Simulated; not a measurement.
Data:

SrRuO$_{3}$:
```yaml
crystal:
  lattice:
    - [3.91133, 0.00000, 0.00000]
    - [0.00000, 3.91133, 0.00000]
    - [0.00000, 0.00000, 3.91133]
  atoms:
    - { symbol: Sr, position: [0.00000, 0.00000, 0.00000] }
    - { symbol: Ru, position: [0.50000, 0.50000, 0.50000] }
    - { symbol: O, position: [0.50000, 0.50000, 0.00000] }
    - { symbol: O, position: [0.50000, 0.00000, 0.50000] }
    - { symbol: O, position: [0.00000, 0.50000, 0.50000] }
```
The run is spin-polarised; directions of the spins, atom by atom: 0 ↑ 0 0 0.

This is the PBEsol-relaxed structure.

All from DFT-PBEsol with PAW potentials, unless another level is named. Predict the Young's modulus.

196 GPa.

Next, the elastic constants (relaxed ions, GPa)?

C11 = 291, C12 = 125, C44 = 68.9.

Space group Pm-3m (cubic perovskite). The start of the workflow was typed in or built on a structure type; the Crystallography Open Database copy checked does not list it. COD files the formula under space group No. 62. Whether it is the stable phase at ambient conditions was not checked. The PBEsol relaxation kept the symmetry of its start; whether a distortion lowers the energy is not shown. The final state is ferromagnetic, chosen from 4 collinear starts compared on coarse meshes (ties went to the first, and starts can fall back to one state), not a proven ground state. No Hubbard U is applied. As this level gives no gap, shear constants depend on the k-mesh and smearing (Fermi–Dirac, 0.1 eV here). On the denser mesh and wider smearing of the elastic run this cell carries a stress of 0.4 GPa.

Potentials: the earlier of the program's two PAW sets. The files were generated under PBE; for other functionals the program regenerates the frozen cores, and for LDA and PBEsol the local potential too.
